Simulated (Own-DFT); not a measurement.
# What random displacements cost in twinned zincblende GaAs, 48 atoms (As24Ga24)

These are calculations, not measurements. The program, named Own-DFT, is a retired in-house plane-wave density functional code that no person has reviewed. Each row is one single-point run on a periodic cell that was not relaxed, without spin or spin-orbit coupling.

Settings of every run: PBE; PseudoDojo norm-conserving scalar-relativistic files; cutoff 42 hartree; 4 x 4 x 2 k mesh centred on Gamma; Fermi-Dirac smearing of 0.1 eV.

Known limits: forces on such cells moved up to 12 meV/angstrom on a denser k mesh; stress not checked against mesh or cutoff.

Cell vectors in Å: (5.653, -5.653, 0.000); (0.000, 5.653, -5.653); (11.307, 11.307, 11.307). In each run every atom was moved at random and independently from its ideal site; u is the rms move along one axis. E is the free energy for each atom above the fitted value at u = 0, and F the rms of the force components.

```
run,u (Å),E (meV/atom),F (eV/Å),largest force (eV/Å),P (GPa)
1,0.0297,13.6,0.387,1.47,3.55
2,0.0302,14.2,0.389,1.09,3.58
3,0.0554,?,?,?,?
4,0.0568,55.1,0.778,2.14,4.18
5,0.0573,55.2,0.804,3.09,4.09
6,0.0945,145.2,1.436,6.31,5.23
7,0.1000,148.8,1.296,4.98,5.37
8,0.1074,174.8,1.504,5.07,5.92
```

## Worked fit

For small independent moves the energy grows as E = (3/2) K u², with K the mean stiffness felt by one atom. The runs with u up to 0.11 Å give K = 10.6 ± 0.3 eV/Å², with residuals divided by u² + 0.0006 Å², since the noise grows with the moves. The scatter is 2.5 meV/atom at u = 0.05 Å. The forces follow F = G u with G = 13.7 eV/Å²; no force at u = 0 is resolved. G exceeds K because the moves of its neighbours add to the force on an atom, and stiffness differs between atoms. The pressure follows P = 3.40 + 209 u² GPa: at fixed volume, shortened bonds push harder than stretched ones pull.

## Withheld run

Question: what energy and rms force should run 3 give?

The fit gives 49 ± 3 meV/atom and about 0.76 eV/Å. The calculation gave 50.4 meV/atom and 0.786 eV/Å.
